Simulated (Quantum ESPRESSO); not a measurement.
Field gradients of Cs$_{4}$Br$_{3}$Cl from PBE PAW (JTH datasets; density from pw.x of a modified build of Quantum ESPRESSO, gradients reconstructed from it by a script), 25 Ha, k-mesh 3×3×3 through Γ:

```xyz
8
Lattice="7.3742 0.0000 0.0000 0.0000 7.3742 0.0000 0.0000 0.0000 7.3742" Properties=species:S:1:pos:R:3 pbc="T T T"
Cs     0.0000     0.0000     0.0000
Cl     3.6871     0.0000     0.0000
Cs     0.0000     3.6871     3.6871
Br     3.6871     3.6871     3.6871
Cs     3.6871     0.0000     3.6871
Br     0.0000     0.0000     3.6871
Cs     3.6871     3.6871     0.0000
Br     0.0000     3.6871     0.0000
```
The cell was made here from a computed Materials Project entry: one of 4 Br replaced by Cl, cell and atoms relaxed (PBE without dispersion, pw.x of Quantum ESPRESSO, symmetry kept). The parent is CsBr in Fm-3m; whether this form has been observed was not checked. The swapped cell is a model, not a known phase. Stability against distortions was not tested.

Vzz is the sum of three terms, each taken along its main axis: the smooth valence density, the ions (nucleus and frozen core) with the augmentation charges of all other spheres, and the all-electron minus smooth density in the atom's own sphere. The split hangs on the datasets.  Cores are frozen. Cs had no test against all-electron runs. Spin–orbit coupling is left out, a limit on Cs.

```csv
site,smooth valence density,ions and other spheres,own sphere,Vzz (a.u.)
"Cs1 (atoms 1, 5, 7)",-0.002,0.002,…,…
```

Fill in the missing entries.


- Cs1 (atoms 1, 5, 7), own sphere: 0.057
- Cs1 (atoms 1, 5, 7), Vzz (a.u.): 0.057
